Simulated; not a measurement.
LiTaS2 in space group P6_3/mmc (No. 194; S on 4f, Ta on 2b, Li on 2a) under volume change, DFT-PBE+D3(BJ) with PAW potentials, shape and atoms relaxed at each volume.

```tsv
V (Å³/atom)	E − E(relaxed) (meV/atom)	P (GPa)
13.662	43.5	11.25
14.112	18.2	6.86
14.562	4.3	3.14
15.013	0.0	-0.01
15.463	3.8	-2.68
15.914	14.5	-4.89
16.364	31.0	-6.77
```

**Question.** What does a third-order Birch–Murnaghan fit give for V₀, B₀ and B′?

**Answer.** V₀ = 15.01 Å³/atom, B₀ = 96.0 GPa, B′ = 4.6.

The cell is a constructed one: a structure type filled with these elements; the Crystallography Open Database copy checked does not list it. Its standing as an ambient phase is unchecked. The cell was relaxed with PBE+D3(BJ) under the symmetry of its start; of distortions, only those at the zone centre were tested. No spin polarisation was allowed. Spin–orbit coupling is left out wherever it is not named.

Potentials: the later of the program's two PAW sets.
